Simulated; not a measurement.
Relaxed MoP (WC type, space group P-6m2):

```
MoP
1.0
    6.48160     0.00000     0.00000
   -1.62040     2.80662     0.00000
    0.00000     0.00000     3.19537
Mo P
2 2
Direct
  0.00000   0.00000   0.00000
  0.50000   0.00000   0.00000
  0.33333   0.33333   0.50000
  0.83333   0.33333   0.50000
```

The atoms are displaced by Q × the pattern below (from a DFPT mode at M = (0.5, 0.0, 0.0), largest move 1; Q in Å), at fixed cell. (q is in reciprocal vectors of the primitive cell; the cell shown is doubled to hold the pattern.)

```json
[
 {"atom": "Mo1", "x": "0.486", "y": "-0.842", "z": "0.000"},
 {"atom": "Mo2", "x": "-0.486", "y": "0.842", "z": "0.000"},
 {"atom": "P3", "x": "-0.500", "y": "0.866", "z": "0.000"},
 {"atom": "P4", "x": "0.500", "y": "-0.866", "z": "0.000"}
]
```

All values below come from PBE (plane waves to 420 eV, PAW, scalar-relativistic). k mesh 8×16×15 (Γ-centred), Fermi-Dirac smearing 0.05 eV. E stands for the smeared free energy. With partly filled bands, energies and forces of such displacements shift with the k mesh and the smearing. MoP is run without spin polarisation. MoP was relaxed with its symmetry unable to fall. ΔE is measured from the undisplaced structure. The last digit holds for this mesh only.

```csv
Q (Å),ΔE (meV/cell)
-0.1000,68.5
-0.0833,withheld
-0.0667,30.3
-0.0500,17.0
-0.0333,7.5
-0.0167,1.9
0.0000,0.0
0.0167,1.9
0.0333,7.5
0.0500,17.0
0.0667,30.3
0.0833,withheld
0.1000,68.5
```

Q: Fit an even polynomial form (powers 2, 4) to the given rows and predict ΔE at Q = 0.0833.

A: Least squares on the 11 given rows: ΔE = (6778)·Q² + (7174)·Q⁴, in meV/cell with Q in Å; root-mean-square residual 0.01 meV/cell. At 0.0833 the fit gives 47.4 meV/cell; the calculation gives 47.4 meV/cell, the same to the digits shown. The quadratic term alone would give 47.0 meV/cell.

(A displaced cell: forces are minus the slopes of the energy, force constants its curvatures, and phonons follow from these.)
